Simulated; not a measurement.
PaCl₂ (MoSi2-type structure)

Level of theory: DFT, PBEsol, scalar-relativistic, collinear spin; plane waves to 420 eV with PAW datasets, 12×12×12 k-mesh, Gaussian smearing of 0.05 eV; PAW files: the program's generated set soft_2.

```
CELL_PARAMETERS angstrom
-1.69407 1.69407 6.05453
1.69407 -1.69407 6.05453
1.69407 1.69407 -6.05453
ATOMIC_POSITIONS crystal
Pa 0.00000 0.00000 0.00000
Cl 0.36879 0.36879 0.00000
Cl 0.63121 0.63121 0.00000
```

The structure was built from a prototype; whether the compound forms in it isn't claimed.

Magnetic state: ferromagnetic, site spin moments Pa 1.21 μB.

Task: Which orbitals carry the states at the Fermi level, and how many states are there?

Result: Within 0.1 eV of it: Pa 5f 86 %, Pa 6d 10 % (shares among the projected shells). The density of states at the Fermi level is about 5.1 states/eV per cell, averaged over 0.3 eV.

Density of states (tetrahedra, averaged over 0.3 eV; states/eV per cell of 3 atoms; energy in eV from the Fermi level; projections on Löwdin-orthogonalised atomic orbitals, summed over sites):

```csv
E,total,Cl 3p,Pa 5f up,Pa 5f down,Pa 6d up,Pa 6d down
-6.70,3.8,3.1,0.1,0.0,0.2,0.2
-6.40,3.4,2.9,0.1,0.1,0.1,0.1
-6.10,2.9,2.5,0.0,0.0,0.1,0.1
-5.80,4.5,3.9,0.1,0.1,0.2,0.1
-5.50,7.5,6.7,0.1,0.1,0.2,0.2
-5.20,4.4,4.0,0.1,0.1,0.0,0.0
-4.90,0.3,0.3,0.0,0.0,0.0,0.0
-4.60,0.0,0.0,0.0,0.0,0.0,0.0
-4.30,0.0,0.0,0.0,0.0,0.0,0.0
-4.00,0.0,0.0,0.0,0.0,0.0,0.0
-3.70,0.0,0.0,0.0,0.0,0.0,0.0
-3.40,0.0,0.0,0.0,0.0,0.0,0.0
-3.10,0.0,0.0,0.0,0.0,0.0,0.0
-2.80,0.1,0.0,0.0,0.0,0.1,0.0
-2.50,0.1,0.0,0.0,0.0,0.1,0.0
-2.20,0.2,0.0,0.0,0.0,0.1,0.0
-1.90,0.3,0.0,0.0,0.0,0.1,0.1
-1.60,0.4,0.0,0.0,0.0,0.2,0.1
-1.30,0.9,0.1,0.1,0.0,0.5,0.1
-1.00,0.8,0.0,0.1,0.0,0.4,0.2
-0.70,1.2,0.1,0.2,0.1,0.2,0.5
-0.40,2.6,0.1,1.5,0.1,0.5,0.4
-0.10,4.3,0.1,3.4,0.2,0.2,0.2
0.20,6.1,0.2,3.8,1.1,0.2,0.6
0.50,7.8,0.2,4.3,2.3,0.4,0.4
0.80,10.2,0.3,4.0,5.0,0.2,0.3
1.10,8.5,0.3,2.4,4.9,0.3,0.4
1.40,6.6,0.2,1.4,4.1,0.4,0.2
1.70,2.0,0.1,0.2,1.0,0.2,0.3
2.00,3.4,0.2,0.1,2.0,0.4,0.4
2.30,2.3,0.2,0.1,0.3,0.9,0.3
2.60,3.4,0.3,0.2,0.3,1.2,0.7
2.90,3.7,0.4,0.1,0.2,1.0,1.2
3.20,3.6,0.6,0.1,0.2,1.0,1.2
3.50,3.5,0.6,0.1,0.1,1.1,0.9
3.80,2.8,0.4,0.1,0.1,0.8,0.8
4.10,2.9,0.4,0.1,0.2,0.7,0.9
```

Semilocal functionals without a Hubbard U often give a metal, as here, for f-electron compounds that are insulators. These numbers lack spin–orbit coupling. The run wasn't fully tested for a lower electronic state. Site moments are of spin, integrated over atomic spheres. The structure is layered, and this functional has no dispersion term, so the layers' spacing is poorly fixed, often too long, and so is what hangs on it. Only parallel moments were tried, so the real magnetic order may be another.

Cost: a run of the calculation behind this (3 atoms in its input, 2 SCF iterations) needed 18 s of wall time on 4 threads (processor not recorded). The program was a development build.
